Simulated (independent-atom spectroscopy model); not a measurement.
## Ion backscattering of Cs₂LiYI₆

Material: Cs₂LiYI₆, density 4.338 g/cm³ (from a DFT-relaxed cell). Calculated for a thin film: kinematic factor at the mean atomic weight, Rutherford cross section in the laboratory frame with L'Ecuyer screening, area = atoms × cross section. Energy loss, isotope splitting and nuclear resonances are left out, resolution is ideal, and atoms about as light as the ion give no peak.

Conditions: 0.1 MeV ¹H ions, scattering angle 160°.

| energy (keV) | assignment | relative intensity | kinematic factor | cross section (b/sr) |
| --- | --- | --- | --- | --- |
| 56.7 | Li | 0.057 | 0.5671 | 1.19 |
| 95.7 | Y | 9.4 | 0.9570 | 196 |
| 97.0 | I | 100.0 | 0.9697 | 349 |
| 97.1 | Cs | 35.7 | 0.9710 | 374 |

Q: How do the shares of the listed intensity compare with the atomic fractions?

A: I: 68.9 % of the intensity, 60.0 % of the atoms; Cs: 24.6 % of the intensity, 20.0 % of the atoms; Y: 6.4 % of the intensity, 10.0 % of the atoms; Li: 0.0 % of the intensity, 10.0 % of the atoms. The Rutherford cross section grows roughly as Z².
